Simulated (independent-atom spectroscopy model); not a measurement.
Electron backscattering and penetration of Fe₁₁Mo₆C₅

Material: Fe₁₁Mo₆C₅, density 8.751 g/cm³ (from a DFT-relaxed cell). Monte Carlo simulation with 6000 electron tracks, free-atom Dirac elastic cross sections and the Joy-Luo stopping power; no straggling, secondaries or channelling.

Beam tilt 45° from the normal.

```csv
beam (keV),backscatter coefficient,mean exit energy / beam energy,depth holding 99 % of tracks (nm),median deposition depth (nm),radius holding 90 % of exits (nm)
5,0.42,0.72,100,28,64
7,0.41,0.73,180,49,100
15,0.43,0.74,600,170,370
```

Run: 0.80 s of CPU time on 1 thread of Intel(R) Xeon(R) Processor @ 2.60GHz (shared host), peak memory 0.87 GiB.
